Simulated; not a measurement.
Simulated powder pattern, Cu Kα, λ = 1.54184 Å (kinematic, ideal powder, no thermal factors, no anomalous dispersion; the 30 strongest lines at most, above 1 %, up to 2θ = 90°):

| 2θ (°) | I/Imax (%) |
|---|---|
| 32.04 | 100 |
| 37.17 | 30 |
| 53.58 | 40 |
| 63.81 | 34 |
| 67.01 | 6.1 |
| 79.19 | 6.4 |
| 87.99 | 15 |

The pattern belongs to a structure relaxed with plane-wave PAW PBEsol.

Task: Which of these materials gives this?
A) Li2S, anti-fluorite
B) I, molecular I2 type
C) FeO, rock salt
D) BeS, zinc blende

Result: D, BeS, zinc blende

Task: Give the lattice parameters.

Result: a = 4.838 Å.

Space group F-43m (zinc blende). The cell was relaxed with PBEsol under the symmetry of its start. The volume moved by 26 % from the start of the relaxation.

Potentials: the later of the program's two PAW sets.
